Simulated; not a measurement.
### Question
ZrO2 in space group P4_2/nmc (No. 137; Zr on 2a, O on 4d) is relaxed with LDA (plane waves, PAW). What lattice parameters of the conventional cell result?

### Answer
a = 3.558 Å, c = 5.113 Å.

### Question
Give the free coordinates with the occupied sites.

### Answer
In one choice of origin and axes:

| atom | site | symmetry | x | y | z |
|---|---|---|---|---|---|
| Zr | 2a | -4m2 | 0.0000 | 0.0000 | 0.0000 |
| O | 4d | 2mm. | 0.5000 | 0.0000 | 0.2066 |

### Question
Is it a metal or does it have a gap at this level?

### Answer
A gap of 3.99 eV, indirect.

This is a known high-temperature phase of the composition, computed here at zero pressure and temperature. Symmetry was held in the LDA relaxation; its stability against distortions is not shown here. The run is not spin-polarised. Spin–orbit coupling is left out wherever it is not named.

Potentials: the earlier of the program's two PAW sets. The files were generated under PBE; for other functionals the program regenerates the frozen cores, and for LDA and PBEsol the local potential too.
